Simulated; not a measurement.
ZrO2 (P4_2/nmc), relaxed with LDA (plane waves, PAW): a = 3.558 Å, b = 3.558 Å, c = 5.111 Å, α = 90.00°, β = 90.00°, γ = 90.00°.

```
Item                             Value
-------------------------------  -----
gap (eV)                          3.98
ΔH_f (eV/atom)                   -3.61
B₀ by P(V) fit (GPa)               203
electron conductivity mass (mₑ)   0.73
```

**Question.** The same phase is relaxed and computed with PBEsol in the same code. What are the cell and these values now?

**Answer.** a = b = 3.5845 Å, c = 5.1772 Å, α = β = γ = 90.00°.

- gap (eV): 4.00
- ΔH_f (eV/atom): -3.45
- B₀ by P(V) fit (GPa): 181
- electron conductivity mass (mₑ): 0.76

Not the usual ambient phase: ZrO2, P4_2/nmc (Zr on 2a, O on 4d). All cells were relaxed under the symmetry of their starts (and spin orders); stability against distortions was not tested throughout. Rows with no word on spin ran without spin polarisation. Scalar-relativistic: spin–orbit coupling is off unless named, which matters more the heavier the elements.

Potentials: the later of the program's two PAW sets.

The program is a plane-wave DFT code.

Formation energies count from the lowest solids of the elements computed at the same level, not from gases.
